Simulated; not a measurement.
TiP₄Si₂:
```
CELL_PARAMETERS angstrom
      3.53764     0.00000     0.00000
     -1.76882     3.06369     0.00000
      0.00000     0.00000    45.00000
ATOMIC_POSITIONS crystal
  P  0.33333 0.66667 0.39674
  Si 0.66667 0.33333 0.41886
  P  0.66667 0.33333 0.46833
  Ti 0.00000 0.00000 0.50000
  P  0.33333 0.66667 0.53167
  Si 0.33333 0.66667 0.58114
  P  0.66667 0.33333 0.60326
```
The layer is periodic in x and y and isolated along z.

Relaxed with PBE.

### Question
All from the unnamed program at the PBE level (PAW), unless another level is named. Give the electronic character.

### Answer
metallic.

### Question
And the work function?

### Answer
5.10 eV.

Space group P-3m1 (MA2Z4 (octahedral core, outer Z over the far inner Z)-type). The layer was typed in or built on a layer type; whether it exists free-standing was not checked. Symmetry was held in the PBE relaxation; its stability against distortions is not shown here. No spin polarisation was allowed.

Potentials: the later of the program's two PAW sets.
